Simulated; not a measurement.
An unnamed-code run. Input:

Unnamed-code input:
```yaml
crystal:
  lattice:
    - [4.013139411, 0.0, 0.0]
    - [-2.0065697055, 3.4754806789, 0.0]
    - [0.0, 0.0, 4.8709570443]
  atoms:
    - { symbol: Ga, position: [0.6666666667, 0.3333333333, 0.3592593516] }
    - { symbol: Ga, position: [0.3333333333, 0.6666666667, 0.6407406484] }
    - { symbol: Ga, position: [0.0, 0.0, 0.0] }
    - { symbol: Ni, position: [0.6666666667, 0.3333333333, 0.8575572504] }
    - { symbol: Ni, position: [0.3333333333, 0.6666666667, 0.1424427496] }
kpoints:
  mp_grid: { grid: [12, 12, 9] }
hamiltonian:
  xc: r2scan
  pseudopotentials: { paw: { folder: ./paw }, kind: paw }
scf:
  occupations: { method: gaussian, width: 0.1 }
relax:
  f_tol: 0.01
  max_steps: 60
  cell: { stress_tol: 0.015 }
output: { eigenvalues: true }
```

Output (shortened):

```
Relaxation: its limit of steps is 60 (relax.max_steps)
Pseudopotentials: kind: paw
Pseudopotential: Ga, paw, valence charge 13
Pseudopotential: Ni, paw, valence charge 18
Functional definition: r2SCAN
Crystal: 5 atoms, lattice volume = 67.938 Å³
Basis set: ecut = 500 eV, 1751 PW (Γ), exchange–correlation on 120×120×144 points (64 copies of the dense FFT grid, shifted against one another)
Bands: 45, of which v1, the nominal top of the filled ones, is band 38 counted from 1 (37 counted from 0)
Symmetry: 12 space group operations
Space group: P-3m1 (ITA 164), of the structure as read, at distance tolerance 4.1e-5 Å
k-points: 143 of 1296
PAW frozen core: Ga, regenerated for the run's functional
PAW frozen core: Ni, regenerated for the run's functional
Initial density: superposition of atomic densities (chi_scale 0.1, normalization cell, long waves kept (reshape's long-wave potential 0.00 eV rms))
Initial wavefunctions: pseudopotential atomic-orbital guess
Eigensolver: davidson
Functional: x = r2scan, c = r2scan; τ floored in thin density (d = 2e-4 eV/Å³)
all-band conjugate gradients solve this SCF's bands
SCF 1 converged in 12 iterations: F = -23063.534941 eV  dr2 = 1.68e-8
relax step   1: F+E_penalty+E_count = -23063.53494130 eV  Δ(F+E_penalty+E_count) = +0.000e0 eV  max|allowed force component| = 2.375e-3 eV/Å  Δτ_max = 0.0000 Å  P = -0.020 GPa  Ω = 67.938 Å³  (12 SCF iters, dr2 threshold 1.00e-7 eV, accepted)
density extrapolation: transplant  |δρ|_rms = 5.056e-2 e/Å³  SAD shift = 8.303e-3 e/Å³
Crystal: 5 atoms, lattice volume = 67.946 Å³
Initial density: handed on by an earlier stage of this run
Initial wavefunctions: those handed on with the density
SCF 2 converged in 5 iterations: F = -23063.536070 eV  dr2 = 1.16e-7
relax step   2: F+E_penalty+E_count = -23063.53607040 eV  Δ(F+E_penalty+E_count) = -1.129e-3 eV  max|allowed force component| = 8.163e-3 eV/Å  Δτ_max = 0.0004 Å  P =  0.000 GPa  Ω = 67.946 Å³  energy of the carried Pulay correction = -2.486e-6 eV  (5 SCF …
density extrapolation: transplant  |δρ|_rms = 5.055e-2 e/Å³  SAD shift = 1.455e-2 e/Å³
Crystal: 5 atoms, lattice volume = 67.969 Å³
SCF 3 converged in 5 iterations: F = -23063.536412 eV  dr2 = 2.33e-7
relax step   3: F+E_penalty+E_count = -23063.53641195 eV  Δ(F+E_penalty+E_count) = -3.416e-4 eV  max|allowed force component| = 4.561e-3 eV/Å  Δτ_max = 0.0014 Å  P = -0.008 GPa  Ω = 67.969 Å³  energy of the carried Pulay correction = -1.610e-5 eV  (5 SCF …
Crystal: 5 atoms, lattice volume = 67.969 Å³
Initial wavefunctions: pseudopotential atomic-orbital guess (no wavefunctions were taken with the density)
SCF 4 converged in 7 iterations: F = -23063.536433 eV  dr2 = 8.87e-14
relax step   4: F+E_penalty+E_count = -23063.53643343 eV  Δ(F+E_penalty+E_count) = -2.148e-5 eV  max|allowed force component| = 4.984e-3 eV/Å  Δτ_max = 0.0000 Å  P = -0.009 GPa  Ω = 67.969 Å³  stress off target by 1.17e-2 GPa  SCF on the basis re-selected at …
SCF converged after 7 iterations
Free energy (F): -23063.536433 eV
Harris-Foulkes:  -23063.536433 eV  (|F-HF|=1.09e-11)
Internal energy: -23063.530928 eV  (E = F + TS)
E sigma→0 (E₀):  -23063.533681 eV
Entropy (-TS):   -0.005505 eV (-1.101 meV/atom)
Fermi energy:    14.010915 eV
--- Per-component energies (eV) ---
  E_band       = -729.512089
  E_kinetic    = 1021.277170
  E_local      = -10429.757451  (includes V_loc(G=0)·N_el)
  E_nonlocal   = -501.098286
  E_hartree    = 6090.273557
  E_xc         = -392.488176
  E_vxc        = -498.599770  (∫ρ·V_xc dr)
  E_paw        = -9362.437621  (= ΣΔE_a)
  E_vpaw       = -2533.460514  (= ΣTr[D̂ρ^β])
  E_aug_tail   = 0.001062  (compensation charges beyond the density's cutoff)
  E_vtau       = 31.578567  (kinetic-family band-sum trace: ∫τ·v_τ [+ j·A + Jᵃ·Aᵃ] dr)
  E_ewald      = -9486.741853
  E_core_change = -2.559331  (= ΣΔE_core)
  E_smearing   = -0.005505  (= −TS)
  E_closure    =  0.000000  (closes the sum)
  Σ components = -23063.536433   (vs F -23063.536433, Δ=0.00e0)
--- Forces (eV/Å), atoms counted from 1 ---
  atom   1  Ga     0.00000000     0.00000000     0.00069849
  atom   2  Ga     0.00000000     0.00000000    -0.00069849
  atom   3  Ga     0.00000000     0.00000000     0.00000000
  atom   4  Ni     0.00000000     0.00000000     0.00498381
  atom   5  Ni     0.00000000     0.00000000    -0.00498381
  max |Σ_I F_I| component: 3.61e-17 eV/Å
--- Stress (GPa, compression-positive) ---
       -0.011655       0.000000       0.000000
        0.000000      -0.011655       0.000000
        0.000000       0.000000      -0.002469
  P = ⅓ Tr σ = -0.0086 GPa (-0.086 kbar)
  The stress holds the Pulay correction. Without it, at fixed plane waves, as pw.x and ABINIT print it: P = -0.1169 GPa
  The stress includes an estimate of the error left by incomplete SCF convergence (largest component 0.0000 GPa).
--- Band table (eV; the first three rows and the last of 143) ---
  k-point 0: bands = ["-92.9680", "-92.9623", "-51.9189", "-51.9041", "-51.8759", "-51.8759", "-51.8521", "-51.8521", "-1.5879", "-1.5879", "-1.4508", "-1.4060", "-1.3951", "-1.3951", "-1.3913", "-1.3913", "-1.2476", "-1.2476", "-1.1719", "-1.1339", …
  k-point 1: bands = ["-92.9680", "-92.9623", "-51.9189", "-51.9041", "-51.8759", "-51.8759", "-51.8521", "-51.8521", "-1.5810", "-1.5810", "-1.4592", "-1.4227", "-1.4227", "-1.3895", "-1.3614", "-1.3614", "-1.2689", "-1.2689", "-1.1724", "-1.1425", …
  k-point 2: bands = ["-92.9680", "-92.9623", "-51.9189", "-51.9042", "-51.8759", "-51.8759", "-51.8521", "-51.8521", "-1.5607", "-1.5607", "-1.4701", "-1.4470", "-1.4470", "-1.3571", "-1.3320", "-1.3320", "-1.3151", "-1.3151", "-1.1747", "-1.1526", …
  k-point 142: bands = ["-92.9651", "-92.9651", "-51.9149", "-51.9149", "-51.8798", "-51.8609", "-51.8609", "-51.8487", "-1.4524", "-1.4348", "-1.4348", "-1.3896", "-1.3896", "-1.3857", "-1.3256", "-1.3256", "-1.3081", "-1.2460", "-1.2460", "-1.2367", …
  band table: 45 of 45 bands, residual norms ≤ 1.0e-3 eV
--- Relaxed structure (3 steps of the walk, 3 accepted, 1 SCFs on fresh bases) ---
  F+E_penalty+E_count = -23063.53643343 eV   max|allowed force component| = 4.984e-3 eV/Å   (the final SCF, on the basis selected at the relaxed cell)
to start a new deck from the relaxed geometry:
  cell:  # Å, volume = 67.9694 Å³
    - [4.022859004349599, 0.0, -5.781185201043426e-19]
    - [-2.0114295021747997, 3.483898093609726, 2.8905926005217316e-19]
    - [-7.016926624092567e-19, 0.0, 4.8496794374636]
  atoms:
    - { symbol: Ga, position: [0.6666666666666667, 0.33333333333333337, 0.35937669092289815] }
    - { symbol: Ga, position: [0.33333333333333337, 0.6666666666666667, 0.6406233090771019] }
    - { symbol: Ga, position: [0.0, 0.0, 0.0] }
    - { symbol: Ni, position: [0.6666666666666667, 0.33333333333333337, 0.8579306254117814] }
    - { symbol: Ni, position: [0.33333333333333337, 0.6666666666666667, 0.14206937458821847] }
```

Cost: around 2.8 core-minutes (rough) on shared cores.

The first step of the workflow began from a Materials Project structure, measured or hypothetical; the Crystallography Open Database files this formula in space group No. 164, but the cells were not matched. Whether it is the stable phase at ambient conditions was not checked. The r²SCAN relaxation kept the symmetry of its start; whether a distortion lowers the energy is not shown. The run is not spin-polarised. Spin–orbit coupling is left out wherever it is not named.

Potentials: the earlier of the program's two PAW sets. The files were generated under PBE; for other functionals the program regenerates the frozen cores, and for LDA and PBEsol the local potential too.

The unnamed code is a plane-wave DFT program.
